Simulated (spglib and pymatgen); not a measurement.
# CaGaGeH: one structure

A powder of CaGaGeH is trigonal.

Simulated powder pattern, Co Kα, λ = 1.79026 Å (kinematic, ideal powder, no thermal factors, no anomalous dispersion; the 18 strongest lines at most, above 1 %, up to 2θ = 90°):

| 2θ (°) | I/Imax (%) |
|---|---|
| 21.50 | 32 |
| 28.82 | 6.2 |
| 36.24 | 100 |
| 43.81 | 12 |
| 51.07 | 47 |
| 53.29 | 22 |
| 56.03 | 17 |
| 64.22 | 19 |
| 69.51 | 18 |
| 75.53 | 15 |
| 76.93 | 7.6 |
| 86.38 | 17 |

Q: Assign Miller indices and find the cell.

A: Centring P, a = 4.153 Å, b = 4.153 Å, c = 4.799 Å, α = 90.00°, β = 90.00°, γ = 120.00°. Lines: 21.50° (0001), 28.82° (1 0 -1 0), 36.24° (0 1 -1 1)+(1 0 -1 1), 43.81° (0002), 51.07° (1 1 -2 0), 53.29° (0 1 -1 2)+(1 0 -1 2), 56.03° (1 1 -2 1), 64.22° (2 0 -2 1)+(0 2 -2 1), 69.51° (1 1 -2 2), 75.53° (0 1 -1 3)+(1 0 -1 3), 76.93° (2 0 -2 2)+(0 2 -2 2), 86.38° (1 2 -3 1)+(2 1 -3 1). The structure behind the pattern has space group P3m1 (No. 156); the lines alone need not fix it.

The structure is the DFT-relaxed one (GGA, GGA+U or r2SCAN) of Materials Project entry mp-1018093. Analysis: spglib and pymatgen, 0.01 Å.
